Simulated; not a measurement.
# Coordination and ³³S quadrupole coupling in Mg2CrIn3S8

Cell: a computed structure from the Materials Project (it need not be an observed phase), its atoms then relaxed with PBE in this cell.

Space group R-3m:H (No. 166); a = 7.5979, c = 18.4954 Å, γ = 120.00°.

| site | Wyckoff | site symmetry | x | y | z |
| --- | --- | --- | --- | --- | --- |
| Mg | 6c | 3m | 0.0000 | 0.0000 | 0.8745 |
| Cr | 3b | -3m | 0.0000 | 0.0000 | 0.5000 |
| In | 9e | .2/m | 0.1667 | 0.8333 | 0.3333 |
| S7 | 18h | .m | 0.1510 | 0.8490 | 0.5791 |
| S9 | 6c | 3m | 0.0000 | 0.0000 | 0.2575 |

One atom of each set is listed; the run and its k-mesh use a cell of 14 atoms with edges of 7.57, 7.57, 7.57 Å.

Computed with an electronic-structure code: DFT, PBE, plane waves and PAW, scalar-relativistic, collinear spin, 420 eV cutoff, Γ-centred 5×5×5 k-points, Fermi–Dirac smearing 0.02 eV. Start moments as typed (μB): 3 on each Cr, none on the rest.

Q(³³S) = -69.40 mb.

Question: Order the S environments from the weakest to the strongest quadrupole coupling.
A. S9: 1 Mg at 2.44 Å, 3 In at 2.60 Å
B. S7: 1 Cr at 2.47 Å, 1 Mg at 2.50 Å, 2 In at 2.65 Å

Answer: A (1.05 MHz, η = 0.00), B (2.72 MHz, η = 0.09).

An axis of threefold or higher order runs through S9, so V_zz lies along it and η is zero. Like point charges on the first shell alone (each adding as 1/d³) would put S9 above S7: the kind of neighbour, the covalent part of each bond and the atoms beyond the first shell count as well.

Without spin–orbit coupling (the program notes it for In) the gradients can shift by some per cent, and by up to a factor of two, as the program warns. All moments are parallel here, as the start or the cell imposes; many such compounds order antiparallel, where fields and spin densities carried over to other atoms largely cancel. The magnetic order is the one that the run reached from its start moments, not necessarily the measured one.

Time and hardware: the run behind this (14 atoms in its input) took 3.8 min (wall time) on one thread of Arm Neoverse V1, with a peak memory of 1.1 GiB. Command: `dft run input.yaml --threads 1 --pin off --max-ram 3072MiB --backend cpu --events-out ev --progress --plain --runs-dir out`. The host was shared with other jobs. The program was a development build.
